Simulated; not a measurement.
Input file for the program:

Input:
```yaml
crystal:
  lattice:
    - [2.5480658725, 1.4711265174, 4.588075832]
    - [-2.5480658725, 1.4711265174, 4.588075832]
    - [0.0, -2.9422530348, 4.588075832]
  atoms:
    - { symbol: Ti, position: [0.3441022273, 0.3441022273, 0.3441022273] }
    - { symbol: Ti, position: [0.6558977727, 0.6558977727, 0.6558977727] }
    - { symbol: Ti, position: [0.1558977727, 0.1558977727, 0.1558977727] }
    - { symbol: Ti, position: [0.8441022273, 0.8441022273, 0.8441022273] }
    - { symbol: O, position: [0.5644380828, 0.9355619172, 0.25] }
    - { symbol: O, position: [0.4355619172, 0.0644380828, 0.75] }
    - { symbol: O, position: [0.25, 0.5644380828, 0.9355619172] }
    - { symbol: O, position: [0.75, 0.4355619172, 0.0644380828] }
    - { symbol: O, position: [0.9355619172, 0.25, 0.5644380828] }
    - { symbol: O, position: [0.0644380828, 0.75, 0.4355619172] }
kpoints:
  mp_grid: { grid: [10, 10, 10] }
hamiltonian:
  xc: r2scan
  pseudopotentials: { paw: { folder: ./paw }, kind: paw }
scf:
  occupations: { method: gaussian, width: 0.05 }
relax:
  f_tol: 0.01
  max_steps: 60
  cell: { stress_tol: 0.03 }
output: { eigenvalues: true }
```

Output (shortened):

```
Pseudopotential: Ti, paw, valence charge 12
Pseudopotential: O, paw, valence charge 6
Functional definition: r2SCAN
Crystal: 10 atoms, lattice volume = 103.191 Å³
Basis set: ecut = 500 eV, 2615 PW (Γ), exchange–correlation on 160×160×160 points (64 copies of the dense FFT grid, shifted against one another)
Bands: 52, of which v1, the nominal top of the filled ones, is band 42 counted from 1 (41 counted from 0)
Symmetry: 12 space group operations
Space group: R-3c (ITA 167), of the structure as read, at distance tolerance 4.7e-5 Å
k-points: 116 of 1000
SCF iter   1: F=—  HF=-13444.342069 eV  |F-HF|=—  |Δ(HF+E_count)|=         —  Δρ=5.59e-2  dr2=3.27e0  dr2_τ=4.90e-1  ethr=3.10e-3  ⟨swp⟩=5.3  Hψ=20501  notcnv=0
preconditioner: auto → Kerker (q_TF=auto, 2.636 Å⁻¹)
SCF iter   2: F=—  HF=-13444.931333 eV  |F-HF|=—  |Δ(HF+E_count)|=   5.89e-1  Δρ=3.63e-2  dr2=1.58e0  dr2_τ=4.57e-2  ethr=3.10e-3  ⟨swp⟩=2.0  Hψ=7823  notcnv=0  defer=253
SCF iter   3: F=—  HF=-13445.134107 eV  |F-HF|=—  |Δ(HF+E_count)|=   2.03e-1  Δρ=2.05e-2  dr2=4.02e-1  dr2_τ=4.62e-2  ethr=1.89e-3  ⟨swp⟩=2.0  Hψ=9702  notcnv=0  defer=253
SCF iter   4: F=—  HF=-13445.084041 eV  |F-HF|=—  |Δ(HF+E_count)|=   5.01e-2  Δρ=6.26e-3  dr2=6.11e-2  dr2_τ=1.86e-3  ethr=4.78e-4  ⟨swp⟩=2.8  Hψ=10395  notcnv=0  defer=255
SCF iter   5: F=—  HF=-13445.085613 eV  |F-HF|=—  |Δ(HF+E_count)|=   1.57e-3  Δρ=1.89e-3  dr2=4.98e-3  dr2_τ=3.08e-4  ethr=7.28e-5  ⟨swp⟩=2.1  Hψ=9178  notcnv=0  defer=250
SCF iter   6: F=—  HF=-13445.085938 eV  |F-HF|=—  |Δ(HF+E_count)|=   3.25e-4  Δρ=5.48e-4  dr2=4.61e-4  dr2_τ=1.37e-5  ethr=5.93e-6  ⟨swp⟩=2.4  Hψ=8444  notcnv=0  defer=250
SCF iter   7: F=—  HF=-13445.085966 eV  |F-HF|=—  |Δ(HF+E_count)|=   2.84e-5  Δρ=1.66e-4  dr2=2.81e-5  dr2_τ=1.72e-6  ethr=5.49e-7  ⟨swp⟩=2.5  Hψ=8346  notcnv=0  defer=250
SCF iter   8: F=—  HF=-13445.085969 eV  |F-HF|=—  |Δ(HF+E_count)|=   2.58e-6  Δρ=3.93e-5  dr2=1.13e-6  dr2_τ=6.20e-8  ethr=3.35e-8  ⟨swp⟩=2.5  Hψ=9041  notcnv=0  defer=250
SCF iter   9: F=-13445.085970 eV  HF=-13445.085970 eV  |F-HF|=2.50e-8  |Δ(HF+E_count)|=   7.54e-7  Δρ=7.66e-6  dr2=3.47e-8  dr2_τ=3.26e-9  ethr=1.19e-10  ⟨swp⟩=11.1  Hψ=28452  notcnv=0
SCF 1 converged in 9 iterations: F = -13445.085970 eV  dr2 = 3.47e-8
relax step   1: F+E_penalty+E_count = -13445.08596961 eV  Δ(F+E_penalty+E_count) = +0.000e0 eV  max|allowed force component| = 1.082e-2 eV/Å  Δτ_max = 0.0000 Å  P = +0.010 GPa  Ω = 103.191 Å³  (9 SCF iters, dr2 threshold 1.00e-7 eV, accepted)
Crystal: 10 atoms, lattice volume = 103.191 Å³
iter 1 solved again at ethr=2.44e-8 eV; its pass at ethr=3.10e-3 eV (dr2=2.05e-5 eV) is discarded
SCF iter   1: F=—  HF=-13445.085994 eV  |F-HF|=—  |Δ(HF+E_count)|=         —  Δρ=1.92e-4  dr2=2.16e-5  dr2_τ=7.12e-5  ethr=2.44e-8  ⟨swp⟩=2.0  Hψ=28517  notcnv=0
preconditioner: auto → LDOS
SCF iter   2: F=—  HF=-13445.086013 eV  |F-HF|=—  |Δ(HF+E_count)|=   1.82e-5  Δρ=7.91e-5  dr2=5.47e-6  dr2_τ=3.27e-7  ethr=2.44e-8  ⟨swp⟩=2.0  Hψ=10843  notcnv=0
SCF iter   3: F=—  HF=-13445.086007 eV  |F-HF|=—  |Δ(HF+E_count)|=   5.16e-6  Δρ=1.79e-5  dr2=2.44e-7  dr2_τ=2.41e-8  ethr=6.51e-9  ⟨swp⟩=2.0  Hψ=10328  notcnv=0
SCF iter   4: F=—  HF=-13445.086007 eV  |F-HF|=—  |Δ(HF+E_count)|=   3.73e-8  Δρ=5.92e-6  dr2=1.87e-8  dr2_τ=2.44e-9  ethr=2.91e-10  ⟨swp⟩=2.0  Hψ=10443  notcnv=0
SCF iter   5: F=-13445.086007 eV  HF=-13445.086007 eV  |F-HF|=9.50e-10  |Δ(HF+E_count)|=   3.86e-9  Δρ=1.77e-6  dr2=2.02e-9  dr2_τ=2.80e-10  ethr=1.45e-11  ⟨swp⟩=4.2  Hψ=19277  notcnv=0
SCF 2 converged in 5 iterations: F = -13445.086007 eV  dr2 = 2.02e-9
relax step   2: F+E_penalty+E_count = -13445.08600732 eV  Δ(F+E_penalty+E_count) = -3.770e-5 eV  max|allowed force component| = 7.941e-3 eV/Å  Δτ_max = 0.0005 Å  P = +0.005 GPa  Ω = 103.191 Å³  energy of the carried Pulay correction = +1.251e-7 eV  (5 SCF …
Crystal: 10 atoms, lattice volume = 103.193 Å³
iter 1 solved again at ethr=2.86e-8 eV; its pass at ethr=3.10e-3 eV (dr2=2.41e-5 eV) is discarded
SCF iter   1: F=—  HF=-13445.086001 eV  |F-HF|=—  |Δ(HF+E_count)|=         —  Δρ=2.03e-4  dr2=2.48e-5  dr2_τ=7.74e-5  ethr=2.86e-8  ⟨swp⟩=2.9  Hψ=29363  notcnv=0
preconditioner: auto → LDOS
SCF iter   2: F=—  HF=-13445.086029 eV  |F-HF|=—  |Δ(HF+E_count)|=   2.80e-5  Δρ=8.65e-5  dr2=7.34e-6  dr2_τ=4.09e-7  ethr=2.86e-8  ⟨swp⟩=2.0  Hψ=10944  notcnv=0
SCF iter   3: F=—  HF=-13445.086020 eV  |F-HF|=—  |Δ(HF+E_count)|=   9.05e-6  Δρ=1.95e-5  dr2=2.66e-7  dr2_τ=3.00e-8  ethr=8.74e-9  ⟨swp⟩=2.0  Hψ=10252  notcnv=0
SCF iter   4: F=—  HF=-13445.086020 eV  |F-HF|=—  |Δ(HF+E_count)|=   3.70e-8  Δρ=6.22e-6  dr2=1.97e-8  dr2_τ=2.86e-9  ethr=3.17e-10  ⟨swp⟩=2.0  Hψ=10442  notcnv=0
SCF iter   5: F=-13445.086020 eV  HF=-13445.086020 eV  |F-HF|=1.75e-9  |Δ(HF+E_count)|=   6.64e-9  Δρ=2.10e-6  dr2=3.00e-9  dr2_τ=4.08e-10  ethr=3.71e-12  ⟨swp⟩=5.0  Hψ=20852  notcnv=0
SCF 3 converged in 5 iterations: F = -13445.086020 eV  dr2 = 3.00e-9
relax step   3: F+E_penalty+E_count = -13445.08602034 eV  Δ(F+E_penalty+E_count) = -1.303e-5 eV  max|allowed force component| = 3.232e-3 eV/Å  Δτ_max = 0.0005 Å  P =  0.000 GPa  Ω = 103.193 Å³  energy of the carried Pulay correction = -1.353e-6 eV  (5 SCF …
Crystal: 10 atoms, lattice volume = 103.193 Å³
iter 1 solved again at ethr=4.52e-8 eV; its pass at ethr=3.10e-3 eV (dr2=3.79e-5 eV) is discarded
SCF iter   1: F=—  HF=-13445.086026 eV  |F-HF|=—  |Δ(HF+E_count)|=         —  Δρ=1.75e-5  dr2=1.10e-8  dr2_τ=3.36e-9  ethr=4.52e-8  ⟨swp⟩=4.0  Hψ=37591  notcnv=0
preconditioner: auto → LDOS
SCF iter   2: F=—  HF=-13445.086027 eV  |F-HF|=—  |Δ(HF+E_count)|=   7.11e-7  Δρ=4.42e-6  dr2=1.59e-8  dr2_τ=1.50e-9  ethr=1.31e-11  ⟨swp⟩=3.1  Hψ=12786  notcnv=0
SCF iter   3: F=—  HF=-13445.086027 eV  |F-HF|=—  |Δ(HF+E_count)|=   3.47e-9  Δρ=1.41e-6  dr2=1.63e-9  dr2_τ=1.52e-10  ethr=1.31e-11  ⟨swp⟩=2.0  Hψ=9039  notcnv=0
SCF iter   4: F=-13445.086027 eV  HF=-13445.086027 eV  |F-HF|=3.27e-11  |Δ(HF+E_count)|=  3.31e-10  Δρ=2.02e-7  dr2=3.07e-11  dr2_τ=2.45e-12  ethr=1.00e-12  ⟨swp⟩=5.0  Hψ=26100  notcnv=0
SCF 4 converged in 4 iterations: F = -13445.086027 eV  dr2 = 3.07e-11
relax step   4: F+E_penalty+E_count = -13445.08602719 eV  Δ(F+E_penalty+E_count) = -6.848e-6 eV  max|allowed force component| = 3.231e-3 eV/Å  Δτ_max = 0.0000 Å  P =  0.000 GPa  Ω = 103.193 Å³  stress off target by 1.12e-2 GPa  SCF on the basis re-selected at …
basis re-selected at this cell: Δ(F+E_penalty+E_count) = -6.848e-6 eV, ΔP =  0.000 GPa vs the last step
the relaxation is at rest under the 12 symmetry operations that the run kept from its start: a minimum is not shown …
SCF converged after 4 iterations
Stability not checked: this state was not tested for a lower state beside it, because too few of the mixer's solves of this state at the end of the SCF gave a …
Free energy (F): -13445.086027 eV
Harris-Foulkes:  -13445.086027 eV  (|F-HF|=3.27e-11)
Internal energy: -13445.083545 eV  (E = F + TS)
E sigma→0 (E₀):  -13445.084786 eV
Entropy (-TS):   -0.002482 eV (-0.248 meV/atom)
Fermi energy:    13.658128 eV
--- Per-component energies (eV) ---
  E_band       = -706.707046
  E_kinetic    = 2147.707250
  E_local      = -5405.885040  (includes V_loc(G=0)·N_el)
  E_nonlocal   = 546.564102
  E_hartree    = 2084.383505
  E_xc         = -881.152309
  E_vxc        = -1265.092895  (∫ρ·V_xc dr)
  E_paw        = -5187.249069  (= ΣΔE_a)
  E_vpaw       = -979.286180  (= ΣTr[D̂ρ^β])
  E_aug_tail   = 0.001511  (compensation charges beyond the density's cutoff)
  E_vtau       = 80.516940  (kinetic-family band-sum trace: ∫τ·v_τ [+ j·A + Jᵃ·Aᵃ] dr)
  E_ewald      = -6748.248024
  E_core_change = -1.205472  (= ΣΔE_core)
  E_smearing   = -0.002482  (= −TS)
  E_closure    =  0.000000  (closes the sum)
  Σ components = -13445.086027   (vs F -13445.086027, Δ=0.00e0)
  [band-id]    e_kinetic+e_local+e_nonlocal+2·e_hartree+e_vxc+e_vpaw+e_augmentation_tail+e_vtau = -706.707301   (vs E_band -706.707046, Δ=-2.55e-4)
--- Forces (eV/Å), atoms counted from 1 ---
  atom   1  Ti     0.00000000     0.00000000    -0.00323104
  atom   2  Ti     0.00000000     0.00000000     0.00323104
  atom   3  Ti     0.00000000     0.00000000     0.00323104
  atom   4  Ti     0.00000000     0.00000000    -0.00323104
  atom   5  O     -0.00246141     0.00000000     0.00000000
  atom   6  O      0.00246141     0.00000000     0.00000000
  atom   7  O      0.00123071    -0.00213165     0.00000000
  atom   8  O     -0.00123071     0.00213165     0.00000000
  atom   9  O      0.00123071     0.00213165     0.00000000
  atom  10  O     -0.00123071    -0.00213165     0.00000000
  max |Σ_I F_I| component: 3.76e-18 eV/Å
--- Stress (GPa, compression-positive) ---
        0.005263       0.000000       0.000000
        0.000000       0.005263       0.000000
        0.000000       0.000000      -0.011178
  P = ⅓ Tr σ = -0.0002 GPa (-0.002 kbar)
--- Band table (eV; the first three rows and the last of 116) ---
  k-point 0: bands = ["-47.3135", "-47.2473", "-47.2188", "-47.1683", "-22.8069", "-22.8069", "-22.7554", "-22.6633", "-22.6633", "-22.5458", "-22.4733", "-22.4733", "-22.4604", "-22.4604", "-22.0461", "-22.0163", "-8.9490", "-7.8860", "-7.8860", "-7.4211", …
  k-point 1: bands = ["-47.3118", "-47.2489", "-47.2176", "-47.1697", "-22.8096", "-22.8052", "-22.7446", "-22.6715", "-22.6576", "-22.5503", "-22.4765", "-22.4699", "-22.4646", "-22.4579", "-22.0469", "-22.0180", "-8.9047", "-7.8819", "-7.8777", "-7.4483", …
  k-point 2: bands = ["-47.3068", "-47.2534", "-47.2143", "-47.1736", "-22.8082", "-22.8005", "-22.7217", "-22.6918", "-22.6435", "-22.5625", "-22.5040", "-22.4648", "-22.4571", "-22.4504", "-22.0486", "-22.0229", "-8.7773", "-7.8695", "-7.8525", "-7.5243", …
  k-point 115: bands = ["-47.2838", "-47.2838", "-47.1903", "-47.1903", "-22.7550", "-22.7550", "-22.7550", "-22.7550", "-22.6137", "-22.6137", "-22.4468", "-22.4468", "-22.4468", "-22.4468", "-22.0745", "-22.0745", "-8.1549", "-8.1549", "-7.6570", "-7.6570", …
--- Relaxed structure (3 steps of the walk, 3 accepted, 1 SCFs on fresh bases) ---
  F+E_penalty+E_count = -13445.08602719 eV   max|allowed force component| = 3.231e-3 eV/Å   (the final SCF, on the basis selected at the relaxed cell)
  cell:  # Å, volume = 103.1926 Å³
    - [2.5487163812590725, 1.4715020888079342, 4.585797586161276]
    - [-2.5487163812590725, 1.4715020888079342, 4.585797586161276]
    - [0.0, -2.9430041776158684, 4.585797586161276]
  atoms:
    - { symbol: Ti, position: [0.3440354092750931, 0.3440354092750931, 0.3440354092750931] }
    - { symbol: Ti, position: [0.6559645907249069, 0.6559645907249069, 0.6559645907249069] }
    - { symbol: Ti, position: [0.15596459072490695, 0.15596459072490695, 0.15596459072490695] }
    - { symbol: Ti, position: [0.8440354092750931, 0.8440354092750931, 0.8440354092750931] }
    - { symbol: O, position: [0.5646015291126134, 0.9353984708873866, 0.25] }
    - { symbol: O, position: [0.43539847088738654, 0.06460152911261335, 0.75] }
    - { symbol: O, position: [0.2500000000000001, 0.5646015291126134, 0.9353984708873866] }
    - { symbol: O, position: [0.7499999999999999, 0.4353984708873866, 0.06460152911261341] }
    - { symbol: O, position: [0.9353984708873866, 0.2500000000000001, 0.5646015291126134] }
    - { symbol: O, position: [0.06460152911261341, 0.7499999999999999, 0.4353984708873866] }
```

Cost: roughly 4 core-minutes on shared cores.

The first step of the workflow began from a Materials Project structure, measured or hypothetical; the Crystallography Open Database files this formula in space group No. 167, but the cells were not matched. Whether it is the stable phase at ambient conditions was not checked. The r²SCAN relaxation kept the symmetry of its start; its stability against distortions is not shown here. No spin polarisation was allowed.

Potentials: the earlier of the program's two PAW sets. The files were generated under PBE; for other functionals the program regenerates the frozen cores, and for LDA and PBEsol the local potential too.

The program is a plane-wave DFT code.
